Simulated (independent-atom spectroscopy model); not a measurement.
Calculated thin-foil intensities (RBEB ionisation, xraylib yields and rates) for an ideal detector. Only a fixed set of main lines is modelled (Kα, Kβ; from Sc Lℓ, Lη, Lα, Lβ1-4,6,15, Lγ1-3; from Gd Mα and Mβ, which are rough), and Siegbahn partners within 80 eV are merged at their weighted mean. Lines under 0.5 % are left out. Conditions: 120 keV beam, spectrum up to 20 keV.

Question: Every element of the compound shows at least one peak. Which elements are present, and in what ratio?

```
energy (keV)  relative intensity
       0.395                 9.4
       0.401                 3.4
       0.452                23.0
       0.458                 8.5
       0.529                 3.2
       1.037                 4.9
       1.068                 1.9
       1.188               100.0
       1.219                42.3
       1.291                 5.5
       4.121                 3.4
       4.509                97.8
       4.529                 1.1
       4.649                87.4
       4.932                12.7
       5.042                38.6
       5.062                 5.9
       5.143                 9.0
       5.212                0.77
       5.384                14.3
       5.792                 6.4
       6.069                 3.5
       9.876                75.1
      10.980                10.8
```

In this model the signal per atom, relative to the largest, is 0.978 for the peak at 4.509, 1.00 for the peak at 1.188, 0.874 for the peak at 4.649.

Answer: LaTiGe. Assignments: 0.395 Ti Lℓ, 0.401 Ti Lη, 0.452 Ti Lα1,2, 0.458 Ti Lβ1, 0.529 Ti Lβ3,4, 1.037 Ge Lℓ, 1.068 Ge Lη, 1.188 Ge Lα1,2, 1.219 Ge Lβ1, 1.291 Ge Lβ3,4, 4.121 La Lℓ, 4.509 Ti Kα1,2, 4.529 La Lη, 4.649 La Lα1,2, 4.932 Ti Kβ1,3, 5.042 La Lβ1, 5.062 La Lβ4, 5.143 La Lβ3, 5.212 La Lβ6, 5.384 La Lβ2,15, 5.792 La Lγ1, 6.069 La Lγ2,3, 9.876 Ge Kα1,2, 10.980 Ge Kβ1,3. Intensity over signal per atom gives Ti 97.8/0.978 ≈ 100, Ge 100.0/1.00 ≈ 100, La 87.4/0.874 ≈ 100, in the ratio 1 : 1 : 1.
